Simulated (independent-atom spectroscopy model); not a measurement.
Calculated thin-foil intensities (RBEB ionisation, xraylib yields and rates) for an ideal detector. Only a fixed set of main lines is modelled (Kα, Kβ; from Sc Lℓ, Lη, Lα, Lβ1-4,6,15, Lγ1-3; from Gd Mα and Mβ, which are rough), and Siegbahn partners within 80 eV are merged at their weighted mean. Lines under 0.5 % are left out. Conditions: 120 keV beam, spectrum up to 10 keV.

Task: Every element of the compound shows at least one peak. Which elements are present, and in what ratio?

```csv
energy (keV),relative intensity
2.622,95.5
2.816,7.7
2.905,3.7
3.112,1.1
3.286,100.0
3.335,3.4
3.487,39.1
3.559,10.1
3.606,1.1
3.608,0.74
3.714,11.0
3.768,89.6
3.922,4.4
4.029,40.3
4.101,16.5
4.160,1.9
4.173,0.71
4.302,12.0
4.572,5.5
4.829,3.4
```

In this model the signal per atom, relative to the largest, is 0.955 for the peak at 2.622, 1.00 for the peak at 3.286, 0.896 for the peak at 3.768.

Result: InTeCl. Assignments: 2.622 Cl Kα1,2, 2.816 Cl Kβ1,3, 2.905 In Lℓ, 3.112 In Lη, 3.286 In Lα1,2, 3.335 Te Lℓ, 3.487 In Lβ1, 3.559 In Lβ3,4, 3.606 Te Lη, 3.608 In Lβ6, 3.714 In Lβ2,15, 3.768 Te Lα1,2, 3.922 In Lγ1, 4.029 Te Lβ1, 4.101 Te Lβ3,4, 4.160 In Lγ2,3, 4.173 Te Lβ6, 4.302 Te Lβ2,15, 4.572 Te Lγ1, 4.829 Te Lγ2,3. Intensity over signal per atom gives Cl 95.5/0.955 ≈ 100, In 100.0/1.00 ≈ 100, Te 89.6/0.896 ≈ 100, in the ratio 1 : 1 : 1.
